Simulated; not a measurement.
## Calculated In-113 nuclear quadrupole resonance for LiInC₂N₄

Cell: a computed structure from the Materials Project (it need not be an observed phase).

Space group Pbcn (No. 60); a = 9.5688, b = 6.9546, c = 5.9851 Å.

```csv
site,Wyckoff,site symmetry,x,y,z
Li,4c,.2.,0.5000,0.8859,0.7500
In,4c,.2.,0.5000,0.3708,0.7500
C,8d,1,0.7448,0.1170,0.5800
N17,8d,1,0.6176,0.1295,0.5896
N25,8d,1,0.8744,0.1015,0.5685
```

One atom of each set is listed.

All values are calculated (DFT, r2SCAN, plane waves and PAW, scalar-relativistic, 500 eV cutoff, Γ-centred 3×4×5 k-points, Fermi–Dirac smearing 0.02 eV), not measured.

In-113: I = 9/2, Q = 761.0 mb (year-2017 value). Static lattice, zero field.

(1) Predict the zero-field In-113 lines of each site.

(2) And for 115In (I = 9/2, Q = 772.0 mb) on In?

Answers

(1) For I = 9/2 and η = 0 the lines are |C_Q|/24 times 1, 2, 3 and 4; η shifts the lowest up most. At large η the states mix, and weaker lines appear at sums of the main ones; lines under 5 % of the strongest are left out.

```tsv
site	atoms	V_zz (10²¹ V/m²)	C_Q (MHz)	η	line frequencies (MHz)
In	4	2.23	41.0	0.35	2.98, 3.17, 5.00, 6.15, 6.77
```

(2) C_Q scales with Q to 41.6 MHz, with lines at 3.02, 3.22, 5.08, 6.24, 6.87 MHz.

At this cell the principal stresses reach 7 GPa in size with r2SCAN, which can matter for small gradients. The largest force is 0.7 eV/Å, so the atoms aren't at the calculated equilibrium and relaxing them would move these values. Without spin–orbit coupling (the program notes it for In) the gradients can shift by some per cent, and by up to a factor of two, as the program warns.

The run took 3.5 min of wall time (3.5 min of CPU time) and 1.8 GiB at its peak, on 1 thread of Arm Neoverse V2 (aarch64; 32 cores open to the job, memory cap 2.5 GiB, no GPU), a shared host with a load of 0.8 a core.
